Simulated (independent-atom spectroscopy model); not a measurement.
## Microprobe k-ratios of CoRh₂O₄

Material: CoRh₂O₄, density 7.102 g/cm³ (from a DFT-relaxed cell). Simulated microprobe data: single-scattering Monte Carlo (8000 tracks, Dirac elastic cross sections, Joy-Luo stopping), k-ratios against notional pure-element standards, absorption on the way out, no fluorescence or Coster-Kronig feeding. H to Be give no line. Absorption of lines under 1 keV comes from tables that are poor there, so their k-ratios are uncertain by tens of per cent; lines near an edge of the matrix are ill-defined too.

Beam 20 keV at normal incidence, take-off angle 40°.

```
 line  mass share (%)  k-ratio  k / mass fraction  escaping fraction  mean depth (nm)
Co Kα            17.9    0.171               0.95               0.94              310
Rh Lα            62.6    0.581               0.93               0.80              380
 O Kα            19.5   0.0397               0.20               0.09              420
```

Run: 0.87 s of CPU time on 1 thread of Intel(R) Xeon(R) Processor @ 2.60GHz (shared host), peak memory 0.87 GiB. The time includes the standards where they had not yet been cached.
